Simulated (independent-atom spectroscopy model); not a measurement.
## Data sheet for Ca₂MnReO₆ from an independent-atom model

Density 5.891 g/cm³ (from a DFT-relaxed cell); formula mass 417 g/mol; mass fractions Ca 19.2 %, Mn 13.2 %, Re 44.6 %, O 23.0 %.

**Photoelectron survey.** Peak areas are calculated for a homogeneous solid (computed cross sections, dipole angular factors, TPP-2M paths, tabulated binding energies of the elements, no chemical shifts). The TPP-2M gap parameter is set to 0, which shortens the paths if the solid is an insulator. Listed are full shells bound by more than 14 eV, with kinetic energy above 150 eV and area above 1 % of the strongest (a doublet is listed only if both partners pass the cuts on binding and kinetic energy, and then whole if its stronger partner passes 1 %); Auger lines and the 2s levels of N, O and F are left out, and shallow levels are bands in real solids.

Conditions: photon energy 1486.7 eV, 45° between source and analyser.

```
binding energy (eV)  assignment  relative intensity
               25.4       Ca 3p                 8.9
               34.6    Re 5p3/2                 7.3
               40.5    Re 4f7/2                55.6
               42.9    Re 4f5/2                43.7
               44.3       Ca 3s                 5.5
               45.6    Re 5p1/2                 3.2
               47.2       Mn 3p                12.0
               82.3       Mn 3s                 5.2
               83.0       Re 5s                 3.1
              260.5    Re 4d5/2                77.9
              273.9    Re 4d3/2                53.9
              346.2    Ca 2p3/2                47.7
              349.7    Ca 2p1/2                24.5
              438.4       Ca 2s                32.2
              446.8    Re 4p3/2                35.5
              518.7    Re 4p1/2                13.3
              532.0        O 1s               100.0
              625.4       Re 4s                10.1
              638.7    Mn 2p3/2                50.8
              649.9    Mn 2p1/2                26.1
              769.1       Mn 2s                19.8
```

**Electron-excited X-ray lines.** Calculated thin-foil intensities (RBEB ionisation, xraylib yields and rates) for an ideal detector. Only a fixed set of main lines is modelled (Kα, Kβ; from Sc Lℓ, Lη, Lα, Lβ1-4,6,15, Lγ1-3; from Gd Mα and Mβ, which are rough), and Siegbahn partners within 80 eV are merged at their weighted mean. Lines under 0.5 % are left out.

Conditions: 200 keV beam, spectrum up to 40 keV.

```tsv
energy (keV)	assignment	relative intensity
0.525	O Kα1,2	100.0
0.556	Mn Lℓ	2.8
0.568	Mn Lη	0.82
0.637	Mn Lα1,2	21.1
0.648	Mn Lβ1	6.5
0.720	Mn Lβ3,4	1.3
1.837	Re Mα1,2	53.5
1.901	Re Mβ	16.6
3.690	Ca Kα1,2	65.4
4.013	Ca Kβ1,3	8.2
5.895	Mn Kα1,2	33.4
6.490	Mn Kβ1,3	4.5
7.604	Re Lℓ	1.0
8.646	Re Lα1,2	21.4
9.845	Re Lβ4	1.3
10.010	Re Lβ1	9.1
10.159	Re Lβ3	1.6
10.274	Re Lβ2,15	3.8
11.685	Re Lγ1	1.7
12.050	Re Lγ2,3	0.76
```

**X-ray fluorescence.** Calculated with the Sherman equation for a thick sample under monochromatic light: primary fluorescence only, ideal detector. Only a fixed set of main lines is modelled (Kα, Kβ; from Sc Lℓ, Lη, Lα, Lβ1-4,6,15, Lγ1-3; from Gd Mα and Mβ, which are rough), and Siegbahn partners within 80 eV are merged at their weighted mean. Lines under 1 keV or 0.3 % are left out.

Conditions: 17.479 keV photons, incidence 30°, take-off 60° from the surface.

```tsv
energy (keV)	assignment	relative intensity	depth (μm)
1.837	Re Mα1,2	4.3	1.2
1.901	Re Mβ	1.2	0.96
3.690	Ca Kα1,2	5.3	2.0
4.013	Ca Kβ1,3	0.79	2.4
5.895	Mn Kα1,2	23.7	4.2
6.490	Mn Kβ1,3	3.8	5.0
7.604	Re Lℓ	3.9	5.6
8.646	Re Lα1,2	100.0	6.9
9.027	Re Lη	1.8	7.4
9.845	Re Lβ4	9.1	8.3
9.910	Re Lβ6	1.4	8.4
10.010	Re Lβ1	79.3	8.5
10.159	Re Lβ3	11.7	8.6
10.274	Re Lβ2,15	22.7	8.8
11.685	Re Lγ1	13.6	7.7
12.050	Re Lγ2,3	4.4	7.0
```

The depth is the 1/e sampling depth of each line in this geometry.

**Photon attenuation.** Calculated by the mixture rule from the Elam, Ravel and Sieber tables (narrow beam).

```
hν (keV)  μ/ρ (cm²/g)  half-value layer (mm)  photo (%)  coherent (%)  incoherent (%)
      15        77.03                 0.0153       97.9           2.0             0.1
      20        36.17                 0.0325       96.7           3.0             0.3
    33.1        9.533                  0.123       92.9           5.8             1.3
    49.9        3.257                  0.361       87.1           9.0             3.9
      50        3.240                  0.363       87.0           9.1             3.9
   140.5       0.9535                   1.23       82.4           5.4            12.2
     300       0.2090                   5.63       48.9           6.1            44.9
     356       0.1634                   7.20       40.2           5.7            54.1
     397       0.1423                   8.27       35.0           5.3            59.7
   661.7      0.08655                   13.6       16.9           3.3            79.8
```
